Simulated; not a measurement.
Input file for the program:

Input:
```yaml
crystal:
  lattice:
    - [3.6021658377, 0.0, 0.0]
    - [-1.8010829188, 3.1195671241, 0.0]
    - [0.0, 0.0, 5.5701990262]
  atoms:
    - { symbol: Y, position: [0.3333333333, 0.6666666667, 0.75] }
    - { symbol: Y, position: [0.6666666667, 0.3333333333, 0.25] }
kpoints:
  mp_grid: { grid: [13, 13, 8] }
basis: { xc_grid: 2 }
hamiltonian:
  xc: pbesol
  pseudopotentials: { paw: { folder: ./paw }, kind: paw }
scf:
  occupations: { method: gaussian, width: 0.1 }
relax:
  f_tol: 0.01
  max_steps: 60
  cell: { stress_tol: 0.008 }
output: { eigenvalues: true }
```

Output (shortened):

```
Pseudopotential: Y, paw, valence charge 11
Functional definition: PBEsol
Crystal: 2 atoms, lattice volume = 62.593 Å³
Basis set: ecut = 420 eV, 1207 PW (Γ), exchange–correlation on 50×50×80 points (8 copies of the dense FFT grid, shifted against one another)
Bands: 15, of which v1, the nominal top of the filled ones, is band 11 counted from 1 (10 counted from 0)
Symmetry: 24 space group operations
Space group: P63/mmc (ITA 194), of the structure as read, at distance tolerance 4.0e-5 Å
k-points: 105 of 1352
SCF iter   1: F=—  HF=-7590.262198 eV  |F-HF|=—  |Δ(HF+E_count)|=         —  Δρ=1.39e-2  dr2=1.89e-1  ethr=3.10e-3  ⟨swp⟩=4.4  Hψ=6898  notcnv=0
preconditioner: auto → Kerker (q_TF=auto, 2.292 Å⁻¹)
SCF iter   2: F=—  HF=-7590.221767 eV  |F-HF|=—  |Δ(HF+E_count)|=   4.04e-2  Δρ=8.73e-3  dr2=7.44e-2  ethr=8.57e-4  ⟨swp⟩=1.9  Hψ=2591  notcnv=0  defer=15
SCF iter   3: F=—  HF=-7590.197224 eV  |F-HF|=—  |Δ(HF+E_count)|=   2.45e-2  Δρ=1.40e-3  dr2=1.22e-3  ethr=3.38e-4  ⟨swp⟩=3.0  Hψ=3115  notcnv=0  defer=15
SCF iter   4: F=—  HF=-7590.197148 eV  |F-HF|=—  |Δ(HF+E_count)|=   7.64e-5  Δρ=2.06e-4  dr2=2.33e-5  ethr=5.56e-6  ⟨swp⟩=1.9  Hψ=1853  notcnv=0  defer=15
SCF iter   5: F=—  HF=-7590.197144 eV  |F-HF|=—  |Δ(HF+E_count)|=   3.58e-6  Δρ=4.77e-5  dr2=9.26e-7  ethr=1.06e-7  ⟨swp⟩=2.0  Hψ=2713  notcnv=0  defer=15
SCF iter   6: F=-7590.197145 eV  HF=-7590.197145 eV  |F-HF|=3.14e-9  |Δ(HF+E_count)|=   1.26e-7  Δρ=7.92e-6  dr2=3.10e-8  ethr=4.55e-10  ⟨swp⟩=5.5  Hψ=7067  notcnv=0
SCF 1 converged in 6 iterations: F = -7590.197145 eV  dr2 = 3.10e-8
relax step   1: F+E_penalty+E_count = -7590.19714462 eV  Δ(F+E_penalty+E_count) = +0.000e0 eV  max|allowed force component| = 4.626e-17 eV/Å  Δτ_max = 0.0000 Å  P = +0.013 GPa  Ω = 62.593 Å³  (6 SCF iters, dr2 threshold 1.00e-7 eV, accepted)
Crystal: 2 atoms, lattice volume = 62.614 Å³
iter 1 solved again at ethr=2.78e-8 eV; its pass at ethr=3.10e-3 eV (dr2=6.12e-6 eV) is discarded
SCF iter   1: F=—  HF=-7590.197188 eV  |F-HF|=—  |Δ(HF+E_count)|=         —  Δρ=4.87e-5  dr2=9.96e-7  ethr=2.78e-8  ⟨swp⟩=3.0  Hψ=11097  notcnv=0
preconditioner: auto → Kerker (q_TF=auto, 2.292 Å⁻¹)
SCF iter   2: F=—  HF=-7590.197188 eV  |F-HF|=—  |Δ(HF+E_count)|=   6.68e-7  Δρ=3.00e-5  dr2=3.94e-7  ethr=4.53e-9  ⟨swp⟩=1.1  Hψ=1602  notcnv=0
SCF iter   3: F=-7590.197188 eV  HF=-7590.197188 eV  |F-HF|=3.03e-10  |Δ(HF+E_count)|=   5.69e-9  Δρ=2.57e-6  dr2=2.45e-9  ethr=1.43e-10  ⟨swp⟩=3.0  Hψ=6008  notcnv=0
SCF 2 converged in 3 iterations: F = -7590.197188 eV  dr2 = 2.45e-9
relax step   2: F+E_penalty+E_count = -7590.19718822 eV  Δ(F+E_penalty+E_count) = -4.360e-5 eV  max|allowed force component| = 3.007e-17 eV/Å  Δτ_max = 0.0000 Å  P = -0.004 GPa  Ω = 62.614 Å³  energy of the carried Pulay correction = -4.446e-7 eV  (3 SCF …
Crystal: 2 atoms, lattice volume = 62.603 Å³
iter 1 solved again at ethr=2.38e-9 eV; its pass at ethr=3.10e-3 eV (dr2=5.23e-7 eV) is discarded
SCF iter   1: F=—  HF=-7590.197190 eV  |F-HF|=—  |Δ(HF+E_count)|=         —  Δρ=1.31e-5  dr2=8.36e-8  ethr=2.38e-9  ⟨swp⟩=3.1  Hψ=11161  notcnv=0
preconditioner: auto → Kerker (q_TF=auto, 2.292 Å⁻¹)
SCF iter   2: F=—  HF=-7590.197191 eV  |F-HF|=—  |Δ(HF+E_count)|=   6.03e-7  Δρ=8.18e-6  dr2=3.45e-8  ethr=3.80e-10  ⟨swp⟩=1.0  Hψ=1583  notcnv=0
SCF iter   3: F=-7590.197191 eV  HF=-7590.197191 eV  |F-HF|=1.36e-11  |Δ(HF+E_count)|=  4.01e-10  Δρ=6.67e-7  dr2=1.97e-10  ethr=3.62e-12  ⟨swp⟩=3.0  Hψ=6181  notcnv=0
SCF 3 converged in 3 iterations: F = -7590.197191 eV  dr2 = 1.97e-10
relax step   3: F+E_penalty+E_count = -7590.19719075 eV  Δ(F+E_penalty+E_count) = -2.535e-6 eV  max|allowed force component| = 4.626e-17 eV/Å  Δτ_max = 0.0000 Å  P = +0.003 GPa  Ω = 62.603 Å³  energy of the carried Pulay correction = -1.330e-7 eV  (3 SCF …
Crystal: 2 atoms, lattice volume = 62.603 Å³
iter 1 solved again at ethr=1.95e-7 eV; its pass at ethr=3.10e-3 eV (dr2=4.28e-5 eV) is discarded
SCF iter   1: F=—  HF=-7590.197190 eV  |F-HF|=—  |Δ(HF+E_count)|=         —  Δρ=9.07e-7  dr2=2.73e-10  ethr=1.95e-7  ⟨swp⟩=3.1  Hψ=11769  notcnv=0
preconditioner: auto → Kerker (q_TF=auto, 2.292 Å⁻¹)
SCF iter   2: F=—  HF=-7590.197191 eV  |F-HF|=—  |Δ(HF+E_count)|=   7.91e-7  Δρ=4.97e-7  dr2=8.83e-11  ethr=1.24e-12  ⟨swp⟩=3.1  Hψ=3877  notcnv=0
SCF iter   3: F=—  HF=-7590.197191 eV  |F-HF|=—  |Δ(HF+E_count)|=  2.27e-11  Δρ=1.48e-7  dr2=1.39e-11  ethr=4.01e-13 (applied; sched 1.00e-12)  ⟨swp⟩=2.5  Hψ=2667  notcnv=0
SCF iter   4: F=—  HF=-7590.197191 eV  |F-HF|=—  |Δ(HF+E_count)|=  7.28e-12  Δρ=7.86e-8  dr2=1.95e-12  ethr=6.30e-14 (applied; sched 1.00e-12)  ⟨swp⟩=2.0  Hψ=1906  notcnv=0
SCF iter   5: F=-7590.197191 eV  HF=-7590.197191 eV  |F-HF|=2.73e-12  |Δ(HF+E_count)|=  1.82e-12  Δρ=2.25e-8  dr2=1.47e-13  ethr=1.00e-12  ⟨swp⟩=4.3  Hψ=5303  notcnv=0
SCF 4 converged in 5 iterations: F = -7590.197191 eV  dr2 = 1.47e-13
relax step   4: F+E_penalty+E_count = -7590.19719079 eV  Δ(F+E_penalty+E_count) = -3.692e-8 eV  max|allowed force component| = 5.089e-17 eV/Å  Δτ_max = 0.0000 Å  P = +0.003 GPa  Ω = 62.603 Å³  stress off target by 3.19e-3 GPa  SCF on the basis re-selected at …
basis re-selected at this cell: Δ(F+E_penalty+E_count) = -3.692e-8 eV, ΔP = +0.000 GPa vs the last step
the relaxation is at rest under the 24 symmetry operations that the run kept from its start: a minimum is not shown …
SCF converged after 5 iterations
Stability not checked: this state was not tested for a lower state beside it, because too few of the mixer's solves of this state at the end of the SCF gave a …
Free energy (F): -7590.197191 eV
Harris-Foulkes:  -7590.197191 eV  (|F-HF|=2.73e-12)
Internal energy: -7590.180765 eV  (E = F + TS)
E sigma→0 (E₀):  -7590.188978 eV
Entropy (-TS):   -0.016426 eV (-8.213 meV/atom)
Fermi energy:    9.803084 eV
--- Per-component energies (eV) ---
  E_band       = -230.303432
  E_kinetic    = 631.604958
  E_local      = -1172.377920  (includes V_loc(G=0)·N_el)
  E_nonlocal   = 57.288187
  E_hartree    = 370.688102
  E_xc         = -353.833887
  E_vxc        = -408.986349  (∫ρ·V_xc dr)
  E_paw        = -5527.703050  (= ΣΔE_a)
  E_vpaw       = -79.208564  (= ΣTr[D̂ρ^β])
  E_aug_tail   = 0.000046  (compensation charges beyond the density's cutoff)
  E_ewald      = -1596.144747
  E_core_change = 0.297547  (= ΣΔE_core)
  E_smearing   = -0.016426  (= −TS)
  E_closure    =  0.000000  (closes the sum)
  Σ components = -7590.197191   (vs F -7590.197191, Δ=0.00e0)
  [band-id]    e_kinetic+e_local+e_nonlocal+2·e_hartree+e_vxc+e_vpaw+e_augmentation_tail = -230.303439   (vs E_band -230.303432, Δ=-7.11e-6)
--- Forces (eV/Å), atoms counted from 1 ---
  atom   1  Y      0.00000000     0.00000000     0.00000000
  atom   2  Y      0.00000000     0.00000000     0.00000000
  max |Σ_I F_I| component: 0.00e0 eV/Å
--- Stress (GPa, compression-positive) ---
        0.003186       0.000000       0.000000
        0.000000       0.003186       0.000000
        0.000000       0.000000       0.002497
  P = ⅓ Tr σ = 0.0030 GPa (0.030 kbar)
--- Band table (eV; the first three rows and the last of 105) ---
  k-point 0: bands = ["-32.6345", "-32.5383", "-13.0191", "-12.4543", "-12.4543", "-12.3427", "-12.3427", "-12.2939", "5.0816", "7.8962", "10.9427", "11.5730", "11.5730", "12.0023", "12.2416"]
  k-point 1: bands = ["-32.6309", "-32.5420", "-12.9932", "-12.4501", "-12.4501", "-12.3470", "-12.3470", "-12.3235", "5.1916", "7.8393", "10.8192", "11.5015", "11.5015", "11.8935", "12.1398"]
  k-point 2: bands = ["-32.6206", "-32.5525", "-12.9188", "-12.4381", "-12.4381", "-12.4066", "-12.3592", "-12.3592", "5.5097", "7.6199", "10.6176", "11.4017", "11.4017", "11.5981", "11.9059"]
  k-point 104: bands = ["-32.5397", "-32.5397", "-12.8752", "-12.8752", "-12.6833", "-12.6833", "-12.4145", "-12.4145", "9.1315", "9.1315", "9.6730", "9.6730", "10.2855", "10.2855", "12.6360"]
--- Relaxed structure (3 steps of the walk, 3 accepted, 1 SCFs on fresh bases) ---
  F+E_penalty+E_count = -7590.19719079 eV   max|allowed force component| = 5.089e-17 eV/Å   (the final SCF, on the basis selected at the relaxed cell)
  cell:  # Å, volume = 62.6029 Å³
    - [3.599505346787475, -2.8846205369399364e-11, 0.0]
    - [-1.7997526733687559, 3.117263071390292, 0.0]
    - [0.0, 0.0, 5.579277647837626]
  atoms:
    - { symbol: Y, position: [0.3333333333333333, 0.6666666666666665, 0.7499999999999999] }
    - { symbol: Y, position: [0.6666666666666665, 0.33333333333333326, 0.25] }
```

Cost: about 16 core-seconds (a rough figure) on shared cores.

Space group P6_3/mmc (hcp (Mg type)). The PBEsol relaxation kept the symmetry of its start. No spin polarisation was allowed. Scalar-relativistic: spin–orbit coupling is off unless named, which matters more the heavier the elements.

Potentials: the earlier of the program's two PAW sets. The files were generated under PBE; for other functionals the program regenerates the frozen cores, and for LDA and PBEsol the local potential too.

The program is a plane-wave DFT code.
